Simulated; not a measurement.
What DFT gives for Li2ThN2

```
N Th Li
1.0
     3.20242    5.55901    0.04120
    -3.28399    5.60611    0.03145
     0.00844    0.03637    5.58709
N Th Li
6 3 6
Direct
  0.35963 0.70395 0.23078
  0.00946 0.35370 0.22962
  0.72063 0.99252 0.25645
  0.62937 0.32765 0.71090
  0.99525 0.68141 0.71513
  0.35073 0.99802 0.71103
  0.97284 0.05443 0.03588
  0.32160 0.35374 0.00911
  0.70204 0.65225 0.99963
  0.35479 0.65727 0.60338
  0.94500 0.34742 0.63546
  0.69875 0.98930 0.64018
  0.58794 0.35279 0.36478
  0.99765 0.66455 0.36634
  0.33728 0.02727 0.36053
```

Level: r2SCAN, no spin polarisation; 500 eV; 3×3×3 (shifted by 0.5, 0.5, 0.5 steps) mesh; cold occupations (width 0.0333 eV); the program, fixed geometry.

What is the band gap?

The gap on the k mesh is 1.20 eV; the mesh may miss the band edges, so the true gap of this level can be smaller.

What do density and ELF say about some of the short contacts?

N–Li at 1.95 Å: least valence density 0.24 e/Å³ and ELF 0.09 there, a closed-shell (ionic or weak) contact. N–Th at 2.21 Å: least valence density 0.81 e/Å³ and ELF 0.42 there. Li–Li at 2.24 Å: least valence density 0.08 e/Å³ and ELF 0.04 there, a closed-shell (ionic or weak) contact. Both are smooth PAW fields, read partly inside the augmentation spheres.

Is the cell too large or too small?

The pressure is -4.0 GPa (compression positive), so with the atoms held at these fractions the cell would first shrink; the forces are large, so a full relaxation may end otherwise. The principal stresses -6.3, -3.8, -1.7 GPa differ, so its shape would change too.

Is it stable against the elements?

-0.82 eV an atom against the elements' usual phases (free molecules for gases, crystals otherwise, with no correction for O₂ or N₂), so it is bound against them; other compounds may still compete. Relaxing would lower it.

What is the character of the valence top and the conduction bottom?

Within 0.7 eV of the edges, the states project mainly on N p (78 %) below the gap and on Th d (46 %), Th f (29 %) and N p (17 %) above it.

Which atom feels the largest force, and which way?

The largest is on Th9: 5.10 eV/Å, components (-4.99, 0.22, -1.00). It makes 158° with the line to a nearest neighbour, N2 at 2.35 Å, pointing away from it.

Origin: a strained cell with displaced atoms, so it need not be a known compound. Caveats: an odd or shifted mesh can miss the band edges, so this level's true gap may be smaller; no spin-orbit coupling, which can shift this gap by tenths of an eV; atoms or cell far from equilibrium.

The run behind this (15 atoms in its input) needed 57 s on 2 threads (processor not recorded). The program was a development build.
